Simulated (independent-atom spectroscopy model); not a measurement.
Calculated for a thin film: kinematic factor at the mean atomic weight, Rutherford cross section in the laboratory frame with L'Ecuyer screening, area = atoms × cross section. Energy loss, isotope splitting and nuclear resonances are left out, resolution is ideal, and atoms about as light as the ion give no peak. Conditions: 2 MeV ⁴He ions, scattering angle 160°.

Question: Which composition gives this spectrum?

| energy (keV) | relative intensity |
| --- | --- |
| 1534 | 84.4 |
| 1788 | 100.0 |

In this model the signal per atom, relative to the largest, is 0.241 for the peak at 1534, 1.00 for the peak at 1788.

A. La₃Ni
B. La₂Ni₇
C. La₇Ni₃
D. La₇Ni₁₆

Answer: B. Assignments: 1534 Ni, 1788 La. Intensity over signal per atom gives Ni 84.4/0.241 ≈ 350, La 100.0/1.00 ≈ 100, in the ratio 7 : 2.
